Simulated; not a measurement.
GaAs in space group P6_3mc (No. 186; Ga on 2b, As on 2b, Ga on 2a, As on 2a) at seven volumes, r²SCAN in a plane-wave PAW code, shape and atoms relaxed at each. One row is withheld.

| V (Å³/atom) | P (GPa) | gap on the k-mesh (eV) |
|---|---|---|
| 20.690 | 8.45 | 1.48 |
| 21.372 | 5.15 | 1.40 |
| 22.055 | ? | ? |
| 22.737 | 0.00 | 0.97 |
| 23.419 | -2.00 | 0.73 |
| 24.101 | -3.68 | 0.51 |
| 24.783 | -5.11 | 0.30 |

### Question
Fit the shown pressures and predict the withheld one.

### Answer
P = (3/2)B₀(x^(7/2) − x^(5/2))[1 + (3/4)(B′ − 4)(x − 1)] with x = (V₀/V)^(2/3). Least squares on the six rows gives V₀ = 22.737 Å³/atom, B₀ = 72.2 GPa, B′ = 4.57. At V = 22.055, x = 1.0205 and P = 2.36 GPa. The run itself gave 2.36 GPa.

### Question
Do the same for the gap.

### Answer
A parabola in y = ln(V/V₀) gives E_g = 0.97 + (-6.9)y + (-13)y² eV; at y = -0.0305 that is 1.17 eV. The run gave 1.22 eV, so one smooth curve does not hold; the edges may move to other bands or points.

The start of the workflow was typed in or built on a structure type; the Crystallography Open Database copy checked does not list it. It is not the phase usual at ambient conditions (space group No. 216). The cell was relaxed with r²SCAN under the symmetry of its start; whether a distortion lowers the energy is not shown. Spin–orbit coupling is left out wherever it is not named.

Potentials: the later of the program's two PAW sets.
